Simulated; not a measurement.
Consider the following.

HfCl₄:
```yaml
crystal:
  lattice:
    - [6.12488, 0.00000, 0.00000]
    - [0.00000, 7.13416, 0.00000]
    - [-1.97142, 0.00000, 5.70949]
  atoms:
    - { symbol: Hf, position: [0.50000, 0.66628, 0.75000] }
    - { symbol: Hf, position: [0.50000, 0.33372, 0.25000] }
    - { symbol: Cl, position: [0.26685, 0.38936, 0.50445] }
    - { symbol: Cl, position: [0.73315, 0.61064, 0.49555] }
    - { symbol: Cl, position: [0.73315, 0.38936, 0.99555] }
    - { symbol: Cl, position: [0.26685, 0.61064, 0.00445] }
    - { symbol: Cl, position: [0.23902, 0.12950, 0.01234] }
    - { symbol: Cl, position: [0.76098, 0.87050, 0.98766] }
    - { symbol: Cl, position: [0.76098, 0.12950, 0.48766] }
    - { symbol: Cl, position: [0.23902, 0.87050, 0.51234] }
```

This is the LDA-relaxed structure. Cartesian axes are those of the cell as given.

Q: All from plane-wave PAW LDA, unless another level is named. Give the electronic dielectric constant ε∞ (DFPT).

A: 3.44 (xx), 3.62 (yy), 3.89 (zz).

Q: Next, the Born charges (a third of the trace)?

A: Hf +4.03, Cl -1.08 to -0.93 e.

Q: Next, the static dielectric constant ε0 (ions relaxed, cell fixed)?

A: 4.55 (xx), 5.12 (yy), 9.00 (zz).

Space group P2/c. The first step of the workflow began from a Materials Project structure, measured or hypothetical; the Crystallography Open Database files this formula in space group No. 13, but the cells were not matched. Its standing as an ambient phase is unchecked. The cell was relaxed with LDA under the symmetry of its start; phonons on a q-mesh show no instability. No spin polarisation was allowed. A crystal of weakly bound chains computed without a dispersion correction: the cell and the soft elastic constants depend strongly on that. Spin–orbit coupling is left out wherever it is not named.

Potentials: the later of the program's two PAW sets.
